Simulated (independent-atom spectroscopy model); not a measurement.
X-ray reflectivity of MgF₂ / Al / Ni / Al₂O₃

Model calculation of the specular X-ray reflectivity by Parratt recursion with Névot-Croce roughness and Henke factors; no beam divergence or background; θ is the grazing angle of incidence, not 2θ. Photon energy 8047.8 eV; layers from the top.

```
layer  density (g/cm³)  thickness (nm)  roughness of its top (nm)
 MgF₂             2.97             8.8                        0.3
   Al             2.46            25.7                       0.34
   Ni             8.59            22.7                       0.65
Al₂O₃             3.95       substrate                       0.11
```

(θ (°), log₁₀ R): (0.070, 0.00), (0.090, 0.00), (0.110, 0.00), (0.130, -0.01), (0.150, -0.01), (0.170, -0.01), (0.190, -0.01), (0.210, -0.02), (0.230, -0.05), (0.250, -0.59), (0.270, -0.08), (0.290, -0.07), (0.310, -0.16), (0.330, -0.15), (0.350, -0.09), (0.370, -0.11), (0.390, -0.24), (0.410, -0.51), (0.430, -1.08), (0.450, -1.17), (0.470, -0.90), (0.490, -1.17), (0.510, -1.51), (0.530, -1.65), (0.550, -2.20), (0.570, -1.89), (0.590, -1.69), (0.610, -1.91), (0.630, -1.95), (0.650, -1.79), (0.670, -1.98), (0.690, -2.66), (0.710, -2.69), (0.730, -2.65), (0.750, -2.98), (0.770, -2.32), (0.790, -2.04), (0.810, -2.19), (0.830, -2.86), (0.850, -4.64), (0.870, -3.49), (0.890, -4.90), (0.910, -2.96), (0.930, -2.52), (0.950, -2.56), (0.970, -2.98), (0.990, -3.25), (1.010, -3.05), (1.030, -3.31), (1.050, -3.94), (1.070, -3.31), (1.090, -3.21), (1.110, -3.57), (1.130, -3.32), (1.150, -2.95), (1.170, -3.01), (1.190, -3.59), (1.210, -5.16), (1.230, -3.84), (1.250, -4.23)

The reflectivity stays below one half from 0.41° on. Away from its ends the grid shows 13 minima deeper than 0.02 in log₁₀ R, and log₁₀ R is -4.2 at 1.25°. Above the critical angle this step would barely resolve the fastest fringes.
